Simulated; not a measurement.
The start is a relaxed AlFe cell, doubled along one cell vector, shaken by Gaussian noise of σ = 0.08 Å a coordinate. The structure is fully relaxed (lattice and positions, P = 0) with PBEsol (plane waves to 420 eV, PAW, scalar-relativistic). The first steps use a coarse 11×6×6 k-mesh.

Starting cell:
```yaml
crystal:
  lattice:
    - [2.95588, 0.00000, 0.00000]
    - [0.00000, 5.91177, 0.00000]
    - [0.00000, 0.00000, 5.67529]
  atoms:
    - { symbol: Al, position: [0.50502, 0.02583, 0.64812] }
    - { symbol: Al, position: [0.50551, 0.51502, 0.65524] }
    - { symbol: Al, position: [0.06656, 0.22849, 0.35607] }
    - { symbol: Al, position: [0.94665, 0.76844, 0.36035] }
    - { symbol: Fe, position: [0.47847, 0.00016, 0.13206] }
    - { symbol: Fe, position: [0.50872, 0.50333, 0.14011] }
    - { symbol: Fe, position: [0.01182, 0.23068, 0.90099] }
    - { symbol: Fe, position: [0.98670, 0.74383, 0.89640] }
```
Spin-polarised start, with parallel moments on Fe.

What is the largest force in the starting geometry, and on which atom (counted from 1)?

2.95 eV/Å, on Al3 (atoms numbered as listed).

How much energy is released per atom?

0.11 eV/atom.

How do the shortest distances between atoms change?

The closest pairs of elements (up to four, under 3.6 Å), start → end: Al–Fe 2.22 → 2.46 Å; Fe–Fe 2.34 → 2.47 Å; Al–Al 2.42 → 2.74 Å.

Final values are on a 16×16×8 k-mesh of the relaxed cell. Spin state reached: ferromagnetic (net 0.84 μB/atom), from parallel starting moments; other spin orders were not run from this start.

The relaxed structure here is a generated cell of AlFe: the first start was made by placing the elements on the sites of a structure type, and the end was not matched to a known phase here, so it may be hypothetical. Known forms of AlFe include space group No. 221.
